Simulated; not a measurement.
Ca(CdSb)₂ (space group P-3m1)

```xyz
5
Lattice="4.6341 0.0000 0.0000 -2.3171 4.0133 0.0000 0.0000 0.0000 7.4904" Properties=species:S:1:pos:R:3 pbc="T T T"
Ca     0.0000     0.0000     0.0000
Cd     0.0000     2.6755     4.7177
Cd     2.3171     1.3378     2.7727
Sb     0.0000     2.6755     1.7604
Sb     2.3171     1.3378     5.7300
```

The slice is a (1 -1 0 0) plane (indices of the conventional cell) through the point (0.667, 0.333, 0.370) (fractional), spanned by u = [110] and v = [001] in vectors of this cell: u (4.63 Å) and v (7.49 Å, at 90° to u). It covers one period; positions are fractions (u, v).

Calculation: PBEsol (plane waves to 420 eV, PAW, scalar-relativistic). k mesh 12×12×6. Inside the PAW spheres the values are not all-electron values, and peaks at nuclei hang on which shells count as valence. Ca(CdSb)2 was relaxed with its symmetry unable to fall. Spin-orbit coupling is left out, though Sb is heavy.

Task: What is the ELF at the density minimum of the shortest Cd–Sb line in this plane (2.96 Å)?

Result: 0.32.

Task: What is the valence density on the shortest Cd–Sb line in this plane (2.96 Å), at its minimum between the atoms?

Result: 0.25 e/Å³.

Task: Sketch the electrostatic potential energy of an electron, from the cell's mean on this plane as a map.

Result: 
```
v \ u   0.00   0.10  0.20  0.30  0.40  0.50  0.60  0.70  0.80   0.90
-----  -----  -----  ----  ----  ----  ----  ----  ----  ----  -----
0.88       x  <-1.0   2.9   4.7   3.4   2.2   3.4   4.7   2.9  <-1.0
0.75     6.8    6.8   6.4   5.4   3.8   3.0   3.8   5.4   6.4    6.8
0.62     6.4    6.4   6.0   4.6   2.6   1.5   2.6   4.6   6.0    6.4
0.50       x      x  -0.7   4.5   4.9   4.6   4.9   4.5  -0.7      x
0.38       x      x     x   3.0   5.4   5.4   5.4   3.0     x      x
0.25   <-1.0  <-1.0   3.4   5.2   4.2   3.4   4.2   5.2   3.4  <-1.0
0.12       x  <-1.0   2.9   5.7   6.1   6.0   6.1   5.7   2.9  <-1.0
0.00       x      x     x   3.7   5.9   6.0   5.9   3.7     x      x
```

Values: electrostatic potential energy of an electron, from the cell's mean, in eV. Points within 1 Å of a nucleus are blanked (x), as the pseudised field means little there. Values under -1 eV are set to -1. The zero, the cell's mean, hangs on the PAW cores.
